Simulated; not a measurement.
# PaGe in the CsCl-type structure

Method: PBEsol, scalar-relativistic; collinear spin; PAW, 420 eV, 10×10×10 k-mesh, Gaussian smearing of 0.05 eV; PAW files: the program's generated set soft_2.

Space group Pm-3m (No. 221). a = 3.475 Å, b = 3.475 Å, c = 3.475 Å, α = 90.00°, β = 90.00°, γ = 90.00°
| atom | site | symmetry | x | y | z |
| --- | --- | --- | --- | --- | --- |
| Pa | 1a | m-3m | 0.0000 | 0.0000 | 0.0000 |
| Ge | 1b | m-3m | 0.5000 | 0.5000 | 0.5000 |

This is a trial structure made by placing the elements on a prototype's sites, so it needn't be the stable form.

The run used a cell of 2 atoms; the mesh refers to it.

| Quantity | Value |
| --- | --- |
| Volume | 20.99 Å³/atom |
| Band gap | zero (metallic) |
| Density of states at the Fermi level | 1.7 states/(eV·atom) |
| Magnetic state | non-magnetic (the starting moments died out) |
| Site spin moments | none |
| Formation energy from the elements (0 K, uncorrected) | -0.35 eV/atom |
| Bulk modulus (Birch–Murnaghan) | 118 GPa |
| Pressure derivative B0′ | 4.2 |

Task: Fill in the f electrons (orthogonalised atomic orbitals) (PBEsol).

Result: Pa 1.68.

The calculation's cell holds 27 valence electrons, an odd number. Without magnetic order each band takes two, so one stays part-filled and the crystal must be a metal. (Only strong correlation, outside this picture, could make a Mott insulator of it.)

Scalar-relativistic only: spin–orbit splittings of the heavy atoms' levels are missing. The starting moments died out; a magnetic state reached from other starts isn't excluded.

Time and hardware: 5 of the runs behind this (inputs of 2 atoms) took 2.9 to 3.8 s of wall time each (median 3 s), on 4 threads of Intel Xeon 6975P-C (Granite Rapids). Launch command: `dft run input.yaml --threads 4 --pin off --max-ram 4096MiB --backend cpu --events-out ev --progress --plain --runs-dir out`. The hosts were shared, and the program was a development build.
